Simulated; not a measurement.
TiC$_{2}$:
```
TiC2
1.0
    2.59846     0.00000     0.00000
   -1.29923     2.25033     0.00000
    0.00000     0.00000     4.12512
Ti C
1 2
Direct
  0.00000   0.00000   0.00000
  0.33333   0.66667   0.55046
  0.66667   0.33333   0.44954
```

Relaxed with PBEsol.

Task: Which orbitals make up the states near the Fermi level in PBEsol in a plane-wave PAW code?

Result: Within 0.5 eV of the Fermi level: Ti 3d 85 %, C 2p 7 %. Projections are on Löwdin-orthogonalised atomic valence shells; empty p or d shells of many metals are not among them.

Task: Tabulate the density of states.

Result: States/eV per cell of 3 atoms, in 0.25 eV bins, energy from the Fermi level.

| E (eV) | total | Ti 3d | C 2p | C 2s |
|---|---|---|---|---|
| -7.85 | 0.95 | 0.08 | 0.77 | 0.07 |
| -7.60 | 1.31 | 0.13 | 1.06 | 0.08 |
| -7.35 | 1.47 | 0.17 | 1.19 | 0.08 |
| -7.10 | 1.27 | 0.15 | 1.01 | 0.07 |
| -6.85 | 1.05 | 0.13 | 0.83 | 0.06 |
| -6.60 | 0.92 | 0.11 | 0.73 | 0.05 |
| -6.35 | 0.81 | 0.09 | 0.65 | 0.04 |
| -6.10 | 0.71 | 0.07 | 0.58 | 0.04 |
| -5.85 | 0.60 | 0.06 | 0.51 | 0.03 |
| -5.60 | 0.47 | 0.04 | 0.40 | 0.02 |
| -5.35 | 0.39 | 0.03 | 0.34 | 0.01 |
| -5.10 | 0.40 | 0.06 | 0.32 | 0.01 |
| -4.85 | 0.50 | 0.11 | 0.37 | 0.01 |
| -4.60 | 0.77 | 0.21 | 0.51 | 0.02 |
| -4.35 | 0.73 | 0.24 | 0.43 | 0.02 |
| -4.10 | 0.64 | 0.27 | 0.29 | 0.02 |
| -3.85 | 0.67 | 0.30 | 0.29 | 0.02 |
| -3.60 | 0.72 | 0.34 | 0.28 | 0.02 |
| -3.35 | 0.81 | 0.40 | 0.28 | 0.02 |
| -3.10 | 0.92 | 0.50 | 0.27 | 0.02 |
| -2.85 | 0.84 | 0.48 | 0.23 | 0.01 |
| -2.60 | 0.76 | 0.45 | 0.19 | 0.01 |
| -2.35 | 0.71 | 0.42 | 0.19 | 0.01 |
| -2.10 | 0.59 | 0.37 | 0.15 | 0.01 |
| -1.85 | 0.50 | 0.32 | 0.14 | 0.01 |
| -1.60 | 0.59 | 0.37 | 0.17 | 0.02 |
| -1.35 | 1.30 | 0.90 | 0.30 | 0.02 |
| -1.10 | 1.32 | 1.04 | 0.21 | 0.01 |
| -0.85 | 1.29 | 1.06 | 0.17 | 0.01 |
| -0.60 | 1.18 | 0.99 | 0.14 | 0.01 |
| -0.35 | 0.84 | 0.72 | 0.09 | 0.01 |
| -0.10 | 0.92 | 0.78 | 0.07 | 0.02 |
| 0.15 | 2.01 | 1.73 | 0.11 | 0.06 |
| 0.40 | 2.11 | 1.79 | 0.14 | 0.05 |
| 0.65 | 1.59 | 1.31 | 0.15 | 0.03 |
| 0.90 | 1.63 | 1.27 | 0.20 | 0.04 |
| 1.15 | 1.56 | 1.25 | 0.16 | 0.04 |
| 1.40 | 1.77 | 1.48 | 0.12 | 0.07 |
| 1.65 | 2.17 | 1.83 | 0.15 | 0.08 |
| 1.90 | 1.95 | 1.67 | 0.15 | 0.05 |
| 2.15 | 2.44 | 2.08 | 0.23 | 0.05 |
| 2.40 | 2.03 | 1.73 | 0.20 | 0.03 |
| 2.65 | 1.27 | 0.94 | 0.22 | 0.04 |
| 2.90 | 1.64 | 1.15 | 0.32 | 0.07 |
| 3.15 | 1.89 | 1.29 | 0.39 | 0.10 |
| 3.40 | 2.27 | 1.40 | 0.53 | 0.20 |
| 3.65 | 2.21 | 1.27 | 0.56 | 0.25 |
| 3.90 | 2.58 | 1.41 | 0.74 | 0.30 |
| 4.15 | 1.53 | 0.80 | 0.42 | 0.22 |
| 4.40 | 1.21 | 0.53 | 0.37 | 0.23 |
| 4.65 | 0.90 | 0.19 | 0.38 | 0.24 |

Space group P-3m1. The start of the workflow was typed in or built on a structure type; neither database checked (COD, Materials Project) lists it. Its standing as an ambient phase is unchecked. Symmetry was held in the PBEsol relaxation; its stability against distortions is not shown here. No spin polarisation was allowed. Its formation energy is positive at this level, so the cell may be metastable or incomplete.

Potentials: the earlier of the program's two PAW sets. The files were generated under PBE; for other functionals the program regenerates the frozen cores, and for LDA and PBEsol the local potential too.
